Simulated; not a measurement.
# Heat capacity per volume for small, fast devices

A short materials screen. The energy that a pulse needs to warm a small volume, and the thermal time constant, scale with heat capacity per volume.

sapphire serves as the reference. A cube of 50 nm edge is warmed by 100 K from 300 K, with the heat capacity held at its 300 K value. All rows have a gap.

**Data**

Levels of theory: C_V, highest phonon, zero-point energy, vibrational entropy: PBE, harmonic phonons over the whole zone; volume per atom: PBE, relaxed cell.

The figures follow from the printed values by these rules: share of the Dulong–Petit value = C_V/24.94; C per volume = C_V/(0.6022 V); energy = C per volume × edge³ × ΔT, with 1 nm³ = 10⁻²¹ cm³.

| crystal | C_V at 300 K (J/(K·mol of atoms)) | V (Å³/atom) | highest phonon (cm⁻¹) | zero-point energy (meV/atom) | vibrational entropy at 300 K (J/(K·mol of atoms)) | share of 3R (%) | C per volume (J/(K·cm³)) | energy (fJ) |
|---|---|---|---|---|---|---|---|---|
| KCl (rock salt) | 24.4 | 32.49 | 196 | 20 | 43.2 | 98 | 1.247 | 16 |
| NaCl (rock salt) | 24.0 | 23.09 | 246 | 25 | 37.4 | 96 | 1.726 | 22 |
| KF (rock salt) | 23.8 | 19.91 | 301 | 28 | 35.0 | 95 | 1.985 | 25 |
| CaO (rock salt) | 21.3 | 14.09 | 537 | 52 | 21.2 | 85 | 2.510 | 31 |
| LiH (rock salt) | 13.7 | 8.04 | 1084 | 112 | 9.7 | 55 | 2.830 | 35 |
| LiNbO3 | 19.3 | 10.90 | 858 | 66 | 18.6 | 77 | 2.940 | 37 |
| sapphire (α-Al2O3), reference | 16.4 | 8.76 | 862 | 88 | 11.2 | 66 | 3.109 | 39 |
| LiF (rock salt) | 20.7 | 8.41 | 619 | 57 | 19.3 | 83 | 4.087 | 51 |

Runs started from generated or typed cells of the structure named: NaCl. Spin–orbit coupling is left out unless named.

**Worked example**

Worked for KCl:

- share of 3R: 100 × 24.4/24.94 = 98 %
- heat capacity per volume: 24.4/(0.6022 × 32.49) = 1.247 J/(K·cm³)
- energy: 1.247 × 50³ × 100 × 10⁻⁶ = 16 fJ

Worked for sapphire:

1. share of 3R: 100 × 16.4/24.94 = 66 %
2. heat capacity per volume: 16.4/(0.6022 × 8.76) = 3.109 J/(K·cm³)
3. energy: 3.109 × 50³ × 100 × 10⁻⁶ = 39 fJ

**Result**

By heat capacity per volume (lowest first): KCl (1.247 ± 0.067), NaCl (1.726 ± 0.093), KF (1.985 ± 0.11), CaO (2.510 ± 0.14), LiH (2.830 ± 0.15) ≈ LiNbO3 (2.940 ± 0.16) ≈ sapphire (3.109 ± 0.17), LiF (4.087 ± 0.22). The ± follows from allowances picked for this note (C_V 2 %, volume per atom 4 %, 3 % for the model), carried to first order and added in quadrature; ≈ joins neighbours closer than their two ± added in quadrature. On this figure 5 of 7 candidates do clearly better than the reference.

Share of 3R falls with zero-point energy in these rows (rank correlation −1.00 over 8 rows). The usual reason: stiff, high-frequency modes are frozen out at room temperature. Heat capacity per volume falls with volume per atom in these rows (rank correlation −0.86 over 8 rows). The usual reason: near the classical limit every atom holds 3k_B, so the number of atoms per volume decides.

**Caveats**

Constant-volume harmonic values; C_P is higher, by little in stiff crystals and by several percent in soft ones. Where several phases of a formula are at hand, those over 0.1 eV/atom above the lowest were not drawn (by r²SCAN where it compared them, else by the largest value; a layered or molecular lowest phase counts only with a dispersion term); other phases could lie lower still. Rows are perfect crystals in the structures named, stable or not; films, defects and interfaces will differ. Rows were sampled with a lean to familiar crystals, related or not, whatever their agreement with measurement; tables with many equal figures were not kept. Limits of the draw: crystals with a gap; no unfamiliar magnets, and cubic perovskites only if shown or known to be stable. As a rule kept out of such tables: 4f compounds, open-shell compounds run without a Hubbard term, cells found unstable in the tests at hand, cells close to a higher symmetry, and runs set to a pressure or over 12 % in volume from the crystal's fullest run.
